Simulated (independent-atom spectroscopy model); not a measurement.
## Angle-resolved photoemission from 3 nm MoSe₂ on Si

Calculated: angle-resolved photoelectron peak ratio of a uniform film on a substrate, with effective attenuation lengths from TPP-2M inelastic mean free paths (nominal band gaps) corrected for elastic scattering by the single-scattering albedo, Dirac-Hartree-Slater cross sections, magic-angle geometry in the dipole approximation. Angles are from the surface normal. Film MoSe₂ (6.11 g/cm³) on Si (2.33 g/cm³), photon energy 1253.6 eV, peaks Mo 3d5/2 (film) and Si 2s (substrate).

Attenuation lengths: 1.64 nm for the film peak in the film, 1.75 nm for the substrate peak in the film and 2.33 nm in the substrate.

The ratio is R = R∞·[1 − exp(−d/(L_f cos θ))]/exp(−d/(L_s cos θ)), with L_f and L_s the first two lengths and R∞ = 1.352 the ratio of the bulk signals, which holds the third.

| emission angle (°) | film/substrate ratio |
| --- | --- |
| 0 | 6.30 |
| 10 | 6.50 |
| 20 | 7.18 |
| 30 | 8.60 |
| 40 | 11.5 |
| 45 | 14.1 |
| 50 | 18.3 |
| 55 | 25.8 |
